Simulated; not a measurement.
TiRu:
```cif
data_RuTi
_chemical_formula_sum 'Ti1 Ru1'
_space_group_name_H-M_alt 'Pm-3m'
_space_group_IT_number 221
_space_group_name_Hall '-P 4 2 3'
_cell_length_a 3.02075
_cell_length_b 3.02075
_cell_length_c 3.02075
_cell_angle_alpha 90.000
_cell_angle_beta 90.000
_cell_angle_gamma 90.000
loop_
_atom_site_label
_atom_site_type_symbol
_atom_site_symmetry_multiplicity
_atom_site_Wyckoff_symbol
_atom_site_fract_x
_atom_site_fract_y
_atom_site_fract_z
_atom_site_occupancy
Ti1 Ti 1 a 0.00000 0.00000 0.00000 1
Ru1 Ru 1 b 0.50000 0.50000 0.50000 1
```

Relaxed with LDA.

Problem. Decompose the optical modes at the zone centre into irreducible representations, and say which are infrared and Raman allowed.

Solution. Point group m-3m: Γ_opt = T1u. Infrared: T1u. Raman: none.

Problem. Assign frequencies (DFPT, LDA in a plane-wave PAW code).

Solution. T1u 231 cm⁻¹.

The first step of the workflow began from a Materials Project structure, measured or hypothetical; the Crystallography Open Database files this formula in space group No. 221, but the cells were not matched. Its standing as an ambient phase is unchecked. The cell keeps a stress of up to 0.2 GPa. Symmetry was held in the LDA relaxation; of distortions, only those at the zone centre were tested. No spin polarisation was allowed. As this level gives no gap, phonon frequencies hold no LO–TO term and depend on the k-mesh and smearing (Fermi–Dirac, 0.1 eV here).

Potentials: the later of the program's two PAW sets.
